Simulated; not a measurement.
BaMg$_{2}$Sb$_{2}$ in space group P-3m1 (No. 164; Mg on 2d, Sb on 2d, Ba on 1a) at seven volumes, PBE (plane waves, PAW), shape and atoms relaxed at each. One row is withheld.

```json
[
 {"V (Å³/atom)": "29.906", "P (GPa)": "4.18"},
 {"V (Å³/atom)": "30.892", "P (GPa)": "2.56"},
 {"V (Å³/atom)": "31.877", "P (GPa)": "1.18"},
 {"V (Å³/atom)": "32.863", "P (GPa)": "0.00"},
 {"V (Å³/atom)": "33.849", "P (GPa)": "-1.01"},
 {"V (Å³/atom)": "34.835", "P (GPa)": "?"},
 {"V (Å³/atom)": "35.821", "P (GPa)": "-2.60"}
]
```

Q: Fit the shown pressures and predict the withheld one.

A: P = (3/2)B₀(x^(7/2) − x^(5/2))[1 + (3/4)(B′ − 4)(x − 1)] with x = (V₀/V)^(2/3). Least squares on the six rows gives V₀ = 32.863 Å³/atom, B₀ = 36.3 GPa, B′ = 4.26. At V = 34.835, x = 0.9619 and P = -1.87 GPa. The run itself gave -1.87 GPa.

The workflow started from an entry of the Crystallography Open Database (COD). Its standing as an ambient phase is unchecked. The PBE relaxation kept the symmetry of its start; its stability against distortions is not shown here. Spin–orbit coupling is left out wherever it is not named.

Potentials: the later of the program's two PAW sets.
